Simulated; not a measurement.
# Notes on KBiF6

```xyz
16
Lattice="5.2245 0.0000 0.0000 0.0000 5.2245 0.0000 0.0000 0.0000 10.0249" Properties=species:S:1:pos:R:3 pbc="T T T"
Bi    0.0000    0.0000    2.5062
Bi    0.0000    0.0000    7.5187
K     2.6123    2.6123    0.0000
K     2.6123    2.6123    5.0125
F     1.5151    3.7094    2.5062
F     3.7094    3.7094    7.5187
F     3.7094    1.5151    2.5062
F     1.5151    1.5151    7.5187
F     1.4629    0.6792    1.1027
F     0.6792    3.7616    8.9222
F     3.7616    4.5453    1.1027
F     4.5453    1.4629    8.9222
F     3.7616    0.6792    6.1152
F     4.5453    3.7616    3.9097
F     1.4629    4.5453    6.1152
F     0.6792    1.4629    3.9097
```

Single point with LDA, no spin polarisation. Cutoff 420 eV, PAW datasets, 5×5×3 Γ-centred k mesh, fermi-dirac filling (width 0.1 eV).

Q: Where is the largest force?

A: The largest is on F15 (and as large on other atoms): 2.03 eV/Å, components (-1.75, 0.31, 0.98). It makes 17° with the line to a nearest neighbour, Bi2 at 2.14 Å, pointing towards it.

Q: Is it stable against the elements?

A: -2.17 eV an atom against the elements' usual phases (free molecules for gases, crystals otherwise, with no correction for O₂ or N₂), so it is bound against them; other compounds may still compete. Relaxing would lower it.

Q: Is the cell too large or too small?

A: The pressure is -9.2 GPa (compression positive), so with the atoms held at these fractions the cell would first shrink; the forces are large, so a full relaxation may end otherwise.

Q: Give the Bader charges.

A: Bader charges in e: K +0.91, Bi +2.59, F -0.58. In the mean Bi gives up most and F takes most.

Q: What is the band gap?

A: The gap on the k mesh is 1.07 eV; the mesh may miss the band edges, so the true gap of this level can be smaller.

Q: What is the character of the valence top and the conduction bottom?

A: Within 0.7 eV of the edges, the states project mainly on F p (99 %) below the gap and on F p (70 %) and Bi s (26 %) above it.

Q: Describe some of the short contacts.

A: Bi–F at 2.14 Å: least valence density 0.63 e/Å³ and ELF 0.24 there. K–F at 2.50 Å: least valence density 0.16 e/Å³ and ELF 0.04 there, a closed-shell (ionic or weak) contact. These are pseudo-fields; inside the PAW spheres they differ from the all-electron ones.

Origin: a database entry at a rescaled volume. Caveats: an odd or shifted mesh can miss the band edges, so this level's true gap may be smaller; no spin-orbit coupling, which can shift this gap by tenths of an eV; forces this large suggest misplaced atoms in the database entry; atoms or cell far from equilibrium.

Timing: the run behind this (16 atoms in its input) needed 87 s (wall time) on one thread (processor not recorded). The program was a development build.
